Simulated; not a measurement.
## FeCo: from a starting cell to a relaxed one

The start is a relaxed FeCo cell with every coordinate shifted by Gaussian noise of σ = 0.2 Å. Cell shape, volume and atoms are optimised at zero target pressure with PBE (plane waves to 420 eV, PAW, scalar-relativistic). The first steps use a coarse 11×11×11 k-mesh.

Initial structure:
```
FeCo
1.0
    2.84502     0.00000     0.00000
    0.00000     2.84502     0.00000
    0.00000     0.00000     2.84502
Fe Co
1 1
Cartesian
  0.05339   0.08264   0.06540
  0.74107   1.83607   1.27268
```
Spin-polarised start, with parallel moments on Fe, Co.

```yaml
Shortest distances (start → end): "The closest pairs of elements (up to four, under 3.6 Å), start → end: Co–Fe 1.77 → 2.46 Å; Co–Co 2.85 → 2.85 Å; Fe–Fe 2.85 → 2.85 Å"
moments_at_the_end: net 2.27 μB/atom, ferromagnetic
optimiser_moves: 9
```

It ends as:

Space group Pm-3m (No. 221); a = b = c = 2.8450 Å, α = β = γ = 90.00°

| atom | site | symmetry | x | y | z |
|---|---|---|---|---|---|
| Fe | 1b | m-3m | 0.5000 | 0.5000 | 0.5000 |
| Co | 1a | m-3m | 0.0000 | 0.0000 | 0.0000 |

Final values are on a 16×16×16 k-mesh of the relaxed cell. The start holds a very short contact (Fe–Co 1.77 Å). Spin state reached: ferromagnetic (net 2.27 μB/atom), from parallel starting moments; other spin orders were not run from this start.
